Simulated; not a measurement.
## Bi₂S₃ — quadrupolar parameters

The cell is a COD entry (listed for 8.3 GPa), its atoms then relaxed with PBE in this cell.

Space group Pnma (No. 62); a = 10.6590, b = 3.8525, c = 10.5100 Å.

```csv
site,Wyckoff,site symmetry,x,y,z
Bi1,4c,.m.,0.9915,0.2500,0.6776
Bi5,4c,.m.,0.3214,0.2500,0.4724
S9,4c,.m.,0.0516,0.2500,0.1285
S13,4c,.m.,0.3748,0.2500,0.0594
S17,4c,.m.,0.2233,0.2500,0.7960
```

One atom of each set is listed.

All values are calculated (DFT, PBE, plane waves and PAW, scalar-relativistic, 420 eV cutoff, Γ-centred 3×7×3 k-points, Fermi–Dirac smearing 0.02 eV), not measured.

V_zz is the principal component of the electric field gradient with the largest magnitude, η = (V_xx − V_yy)/V_zz and C_Q = eQV_zz/h.

Bi-209: I = 9/2, Q = -516.0 mb; S-33: I = 3/2, Q = -69.40 mb. Q values from Pyykkö, Mol. Phys. 116, 1328 (2018).

| site | atoms | first shell | V_zz (10²¹ V/m²) | η | C_Q (MHz) |
| --- | --- | --- | --- | --- | --- |
| Bi1 | 4 | 7 S at 2.70–2.87 Å | -3.86 | 0.08 | 48.2 |
| Bi5 | 4 | 7 S at 2.67–2.99 Å | -8.92 | 0.28 | 111 |
| S9 | 4 | 5 Bi at 2.67–2.87 Å | -1.53 | 0.49 | 2.56 |
| S13 | 4 | 5 Bi at 2.70–2.99 Å | -5.43 | 0.18 | 9.11 |
| S17 | 4 | 4 Bi at 2.72–2.87 Å | 0.92 | 0.54 | -1.54 |

At this cell the PBE pressure is 11 GPa, so with PBE the cell would grow if it were relaxed. Spin–orbit coupling is left out, which by the program's warning shifts gradients at and beside heavy atoms such as Bi by some per cent, and by up to a factor of two. With a gap of 1.0 eV on this mesh, small gradients can still move by 0.1 × 10²¹ V/m² or more as the k-mesh gets denser.

The relaxation (5 steps) took 3.5 min of wall time (6.8 min of CPU time) and 1.3 GiB at its peak, on 2 threads of Arm Neoverse N1 (aarch64; 40 cores open to the job, memory cap 5.0 GiB, no GPU), a shared host with a load of 0.6 a core.
